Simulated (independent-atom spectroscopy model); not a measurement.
**X-ray reflectivity of MoSe₂ / SrTiO₃**

Simulated: specular X-ray reflectivity by Parratt recursion with Névot-Croce roughness and Henke factors; no beam divergence or background; θ is the grazing angle of incidence, not 2θ. Photon energy 8047.8 eV; layers from the top.

```
 layer  density (g/cm³)  thickness (nm)  roughness of its top (nm)
 MoSe₂             6.25            5.94                        0.5
SrTiO₃             5.12       substrate                       0.48
```

```tsv
θ (°)	log₁₀ R
0.1	-0.01
0.15	-0.02
0.2	-0.03
0.25	-0.05
0.3	-0.11
0.35	-0.67
0.4	-1.03
0.45	-1.32
0.5	-1.58
0.55	-1.82
0.6	-2.06
0.65	-2.29
0.7	-2.51
0.75	-2.71
0.8	-2.88
0.85	-3.01
0.9	-3.10
0.95	-3.17
1	-3.24
1.05	-3.31
1.1	-3.39
1.15	-3.48
1.2	-3.59
1.25	-3.71
1.3	-3.84
1.35	-3.98
1.4	-4.13
1.45	-4.26
1.5	-4.38
1.55	-4.48
1.6	-4.54
1.65	-4.59
1.7	-4.63
1.75	-4.67
1.8	-4.73
1.85	-4.79
1.9	-4.88
1.95	-4.98
2	-5.09
2.05	-5.22
2.1	-5.36
2.15	-5.49
2.2	-5.62
2.25	-5.73
2.3	-5.81
2.35	-5.86
2.4	-5.90
2.45	-5.94
2.5	-5.99
2.55	-6.04
```

The reflectivity stays below one half from 0.35° on. Away from its ends the grid shows no minima deeper than 0.02 in log₁₀ R, and log₁₀ R is -6.0 at 2.55°.
